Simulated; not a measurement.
Consider the following.

ZrIr3:
Space group Pm-3m (No. 221); a = b = c = 3.9769 Å, α = β = γ = 90.00°

| atom | site | symmetry | x | y | z |
|---|---|---|---|---|---|
| Zr | 1a | m-3m | 0.0000 | 0.0000 | 0.0000 |
| Ir | 3c | 4/mm.m | 0.0000 | 0.5000 | 0.5000 |

This is the PBE-relaxed structure.

Question: All from DFT-PBE with PAW potentials, unless another level is named. Give the Debye temperature from the elastic constants.

Answer: 388 K.

Question: What about the highest zone-centre frequency?

Answer: 6.01 THz.

Question: Next, the elastic constants (relaxed ions, GPa)?

Answer: C11 = 405, C12 = 202, C44 = 200.

The workflow started from a Materials Project entry (that database holds measured and hypothetical structures alike); the Crystallography Open Database files this formula in space group No. 221, but the cells were not matched. Its standing as an ambient phase is unchecked. Symmetry was held in the PBE relaxation; of distortions, only those at the zone centre were tested. No spin polarisation was allowed. As this level gives no gap, shear constants depend on the k-mesh and smearing (Fermi–Dirac, 0.1 eV here). As this level gives no gap, phonon frequencies hold no LO–TO term and depend on the k-mesh and smearing (Fermi–Dirac, 0.1 eV here). Spin–orbit coupling is left out wherever it is not named.

Potentials: the later of the program's two PAW sets.
